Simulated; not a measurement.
Property card for two-dimensional Ti2CF2

Ti2CF2:
```
CELL_PARAMETERS angstrom
      3.05501     0.00000     0.00000
     -1.52751     2.64572     0.00000
      0.00000     0.00000    36.00000
ATOMIC_POSITIONS crystal
  F  0.33333 0.66667 0.43364
  Ti 0.66667 0.33333 0.46843
  C  0.00000 0.00000 0.50000
  Ti 0.33333 0.66667 0.53157
  F  0.66667 0.33333 0.56636
```
The layer is periodic in x and y and isolated along z.

Method: PBE in a plane-wave PAW code. Lattice and atoms are relaxed at this level; other levels are named.

**Structure**

```json
{
  "In-plane lattice": "a = 3.055 Å",
  "distance_between_the_outermost_nuclei": "4.78 Å"
}
```

**Electronic structure**

```json
{
 "electronic_character": "metallic",
 "work_function": "4.80 eV"
}
```

**Phonons**

```json
{
 "highest_zone_centre_frequency": "675 cm^-1",
 "Dynamical stability at Γ": "no clearly imaginary mode"
}
```

Space group P-3m1 (M2XT2 MXene (fcc sites)-type). The layer was typed in or built on a layer type; whether it exists free-standing was not checked. The PBE relaxation kept the symmetry of its start. The run is not spin-polarised. Without spin polarisation and U, an open-shell compound can come out a false metal. As this level gives no gap, phonon frequencies hold no LO–TO term and depend on the k-mesh and smearing (Fermi–Dirac, 0.1 eV here).

Potentials: the later of the program's two PAW sets.
